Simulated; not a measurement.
A run. Input:

Input:
```yaml
crystal:
  lattice:
    - [5.2111355623, 0.0, 0.0]
    - [1.6777912931, 3.9930733484, 6.2074936504]
    - [2.7740591614, -3.4206751729, 6.2074936504]
  atoms:
    - { symbol: Ta, position: [0.2165183225, 0.4105419058, 0.8163111118] }
    - { symbol: Ta, position: [0.7834816775, 0.5894580942, 0.1836888882] }
    - { symbol: Ta, position: [0.3690450243, 0.7050732339, 0.9236639812] }
    - { symbol: Ta, position: [0.6309549757, 0.2949267661, 0.0763360188] }
    - { symbol: Ta, position: [0.5, 0.0, 0.0] }
    - { symbol: Ta, position: [0.5716699729, 0.8490224397, 0.4302706463] }
    - { symbol: Ta, position: [0.4283300271, 0.1509775603, 0.5697293537] }
    - { symbol: Ta, position: [0.8348378273, 0.3098994821, 0.6260580652] }
    - { symbol: Ta, position: [0.1651621727, 0.690100518, 0.3739419348] }
    - { symbol: Ta, position: [0.0475776723, 0.136207073, 0.2889990076] }
    - { symbol: Ta, position: [0.9524223277, 0.863792927, 0.7110009924] }
    - { symbol: Ta, position: [0.0, 0.0, 0.0] }
    - { symbol: S, position: [0.2253372182, 0.4155900791, 0.2841503403] }
    - { symbol: S, position: [0.7746627818, 0.5844099209, 0.7158496597] }
kpoints:
  mp_grid: { grid: [9, 7, 7] }
basis: { xc_grid: 2 }
hamiltonian:
  xc: pbesol
  pseudopotentials: { kind: paw }
scf:
  occupations: { method: gaussian, width: 0.05 }
relax:
  f_tol: 0.002
  max_steps: 60
  cell: { stress_tol: 0.015 }
output: { eigenvalues: true }
```

Output (shortened):

```
Pseudopotential: Ta, paw, valence charge 13
Pseudopotential: S, paw, valence charge 6
Functional definition: PBEsol
Crystal: 14 atoms, lattice volume = 239.821 Å³
Basis set: ecut = 420 eV, 4701 PW (Γ), exchange–correlation on 72×108×108 points (8 copies of the dense FFT grid, shifted against one another)
Bands: 101, of which v1, the nominal top of the filled ones, is band 84 counted from 1 (83 counted from 0)
Symmetry: 2 space group operations
Space group: P-1 (ITA 2), of the structure as read, at distance tolerance 6.2e-5 Å
k-points: 221 of 441
SCF 1 converged in 8 iterations: F = -119452.222558 eV  dr2 = 7.46e-8
relax step   1: F+E_penalty+E_count = -119452.22255779 eV  Δ(F+E_penalty+E_count) = +0.000e0 eV  max|allowed force component| = 1.778e-2 eV/Å  Δτ_max = 0.0000 Å  P = -0.005 GPa  Ω = 239.821 Å³  (8 SCF iters, dr2 threshold 1.00e-7 eV, accepted)
Crystal: 14 atoms, lattice volume = 239.843 Å³
Basis set: ecut = 420 eV, 4705 PW (Γ), exchange–correlation on 72×108×108 points (8 copies of the dense FFT grid, shifted against one another)
SCF 2 converged in 7 iterations: F = -119452.222125 eV  dr2 = 1.85e-9
relax step   2: F+E_penalty+E_count = -119452.22212535 eV  Δ(F+E_penalty+E_count) = +4.324e-4 eV  max|allowed force component| = 4.199e-2 eV/Å  Δτ_max = 0.0076 Å  P = +0.014 GPa  Ω = 239.843 Å³  energy of the carried Pulay correction = -7.614e-6 eV  (7 SCF …
Crystal: 14 atoms, lattice volume = 239.832 Å³
Basis set: ecut = 420 eV, 4703 PW (Γ), exchange–correlation on 72×108×108 points (8 copies of the dense FFT grid, shifted against one another)
SCF 3 converged in 9 iterations: F = -119452.222642 eV  dr2 = 5.77e-12
relax step   3: F+E_penalty+E_count = -119452.22264227 eV  Δ(F+E_penalty+E_count) = -8.448e-5 eV  max|allowed force component| = 2.630e-3 eV/Å  Δτ_max = 0.0017 Å  P = -0.003 GPa  Ω = 239.832 Å³  energy of the carried Pulay correction = -3.821e-6 eV  (9 SCF iters, accepted)
Crystal: 14 atoms, lattice volume = 239.827 Å³
SCF 4 converged in 6 iterations: F = -119452.222645 eV  dr2 = 2.24e-10
relax step   4: F+E_penalty+E_count = -119452.22264543 eV  Δ(F+E_penalty+E_count) = -3.162e-6 eV  max|allowed force component| = 8.579e-4 eV/Å  Δτ_max = 0.0004 Å  P = +0.003 GPa  Ω = 239.827 Å³  energy of the carried Pulay correction = -2.337e-6 eV  (6 SCF …
Crystal: 14 atoms, lattice volume = 239.827 Å³
SCF 5 converged in 5 iterations: F = -119452.222648 eV  dr2 = 1.95e-12
relax step   5: F+E_penalty+E_count = -119452.22264801 eV  Δ(F+E_penalty+E_count) = -2.583e-6 eV  max|allowed force component| = 8.619e-4 eV/Å  Δτ_max = 0.0000 Å  P = +0.003 GPa  Ω = 239.827 Å³  stress off target by 7.12e-3 GPa  SCF on the basis re-selected …
SCF converged after 5 iterations
Stability not checked: this state was not tested for a lower state beside it, because too few of the mixer's solves of this state at the end of the SCF gave a …
Free energy (F): -119452.222648 eV
Harris-Foulkes:  -119452.222648 eV  (|F-HF|=0.00e0)
Internal energy: -119452.212602 eV  (E = F + TS)
E sigma→0 (E₀):  -119452.217625 eV
Entropy (-TS):   -0.010046 eV (-0.718 meV/atom)
Fermi energy:    18.490616 eV
--- Per-component energies (eV) ---
  E_band       = -1232.711971
  E_kinetic    = 4622.395403
  E_local      = -7037.994982  (includes V_loc(G=0)·N_el)
  E_nonlocal   = 262.176955
  E_hartree    = 2471.979018
  E_xc         = -2803.306126
  E_vxc        = -2630.059495  (∫ρ·V_xc dr)
  E_paw        = -100439.549714  (= ΣΔE_a)
  E_vpaw       = -1393.189525  (= ΣTr[D̂ρ^β])
  E_aug_tail   = 0.001697  (compensation charges beyond the density's cutoff)
  E_ewald      = -16530.602510
  E_core_change = 2.687656  (= ΣΔE_core)
  E_smearing   = -0.010046  (= −TS)
  E_closure    =  0.000000  (closes the sum)
  Σ components = -119452.222648   (vs F -119452.222648, Δ=0.00e0)
--- Forces (eV/Å), atoms counted from 1 ---
  atom   1  Ta    -0.00031433     0.00044793    -0.00043687
  atom   2  Ta     0.00031433    -0.00044793     0.00043687
  atom   3  Ta     0.00050449     0.00086191     0.00050808
  atom   4  Ta    -0.00050449    -0.00086191    -0.00050808
  atom   5  Ta     0.00000000     0.00000000     0.00000000
  atom   6  Ta    -0.00053613     0.00052975     0.00029762
  atom   7  Ta     0.00053613    -0.00052975    -0.00029762
  atom   8  Ta     0.00022880    -0.00052019    -0.00062220
  atom   9  Ta    -0.00022880     0.00052019     0.00062220
  atom  10  Ta    -0.00028887    -0.00009356    -0.00002476
  atom  11  Ta     0.00028887     0.00009356     0.00002476
  atom  12  Ta     0.00000000     0.00000000     0.00000000
  atom  13  S     -0.00067785    -0.00013759     0.00078739
  atom  14  S      0.00067785     0.00013759    -0.00078739
  max |Σ_I F_I| component: 0.00e0 eV/Å
--- Stress (GPa, compression-positive) ---
       -0.000082      -0.000268      -0.002039
       -0.000268       0.006224      -0.002069
       -0.002039      -0.002069       0.002083
  P = ⅓ Tr σ = 0.0027 GPa (0.027 kbar)
--- Band table (eV; the first three rows and the last of 221) ---
  k-point 0: bands = ["-49.3366", "-49.3330", "-49.1989", "-49.1705", "-49.1084", "-49.0937", "-49.0903", "-49.0501", "-48.8114", "-48.7862", "-48.4681", "-48.3163", "-16.1959", "-16.0738", "-16.0674", "-16.0388", "-16.0148", "-15.9573", "-15.9472", …
  k-point 1: bands = ["-49.3364", "-49.3331", "-49.1989", "-49.1706", "-49.1083", "-49.0937", "-49.0905", "-49.0501", "-48.8114", "-48.7861", "-48.4681", "-48.3163", "-16.2018", "-16.0964", "-16.0501", "-16.0465", "-16.0136", "-15.9638", "-15.9506", …
  k-point 2: bands = ["-49.3359", "-49.3335", "-49.1987", "-49.1708", "-49.1081", "-49.0936", "-49.0908", "-49.0501", "-48.8114", "-48.7861", "-48.4680", "-48.3163", "-16.2131", "-16.1229", "-16.0541", "-16.0344", "-16.0236", "-15.9687", "-15.9554", …
  k-point 220: bands = ["-49.3349", "-49.3336", "-49.1947", "-49.1675", "-49.1121", "-49.0967", "-49.0905", "-49.0492", "-48.8107", "-48.7891", "-48.4066", "-48.3789", "-16.1070", "-16.0975", "-16.0653", "-16.0309", "-16.0119", "-15.9661", "-15.9413", …
--- Relaxed structure (4 steps of the walk, 3 accepted, 1 SCFs on fresh bases) ---
  F+E_penalty+E_count = -119452.22264801 eV   max|allowed force component| = 8.619e-4 eV/Å   (the final SCF, on the basis selected at the relaxed cell)
  cell:  # Å, volume = 239.8274 Å³
    - [5.212449979377461, -0.00019529691493070728, 0.0004455199751961611]
    - [1.6785955410396447, 3.9914819970924835, 6.208045550040124]
    - [2.775417767480459, -3.419957856050028, 6.208453246151951]
  atoms:
    - { symbol: Ta, position: [0.2163609077867994, 0.41044706918575036, 0.8162329625918924] }
    - { symbol: Ta, position: [0.7836390922132004, 0.58955293081425, 0.18376703740810804] }
    - { symbol: Ta, position: [0.36911752260235053, 0.7051180262515082, 0.9235870924570649] }
    - { symbol: Ta, position: [0.6308824773976496, 0.2948819737484922, 0.07641290754293546] }
    - { symbol: Ta, position: [0.5000000000000001, 1.6855955650360577e-17, 0.0] }
    - { symbol: Ta, position: [0.5717151094715769, 0.8489225262046579, 0.43035251875090696] }
    - { symbol: Ta, position: [0.428284890528423, 0.1510774737953424, 0.5696474812490934] }
    - { symbol: Ta, position: [0.8347678767441282, 0.30988173986704326, 0.6261904001240229] }
    - { symbol: Ta, position: [0.16523212325587178, 0.6901182601329571, 0.3738095998759773] }
    - { symbol: Ta, position: [0.04768161896838494, 0.13629771835088478, 0.28877323849461883] }
    - { symbol: Ta, position: [0.9523183810316156, 0.8637022816491152, 0.7112267615053813] }
    - { symbol: Ta, position: [0.0, 1.6851599480571357e-17, 0.0] }
    - { symbol: S, position: [0.22525755085000415, 0.4156312037782785, 0.2841146030794468] }
    - { symbol: S, position: [0.7747424491499962, 0.5843687962217217, 0.7158853969205534] }
```

Cost: around 40 core-minutes (rough) on shared cores.

The first step of the workflow began from a Materials Project structure, measured or hypothetical; the Crystallography Open Database files this formula in space group No. 2, but the cells were not matched. Its standing as an ambient phase is unchecked. Symmetry was held in the PBEsol relaxation; whether a distortion lowers the energy is not shown. The run is not spin-polarised. Scalar-relativistic: spin–orbit coupling is off unless named, which matters more the heavier the elements.

Potentials: the later of the program's two PAW sets.

The program is a plane-wave DFT code.
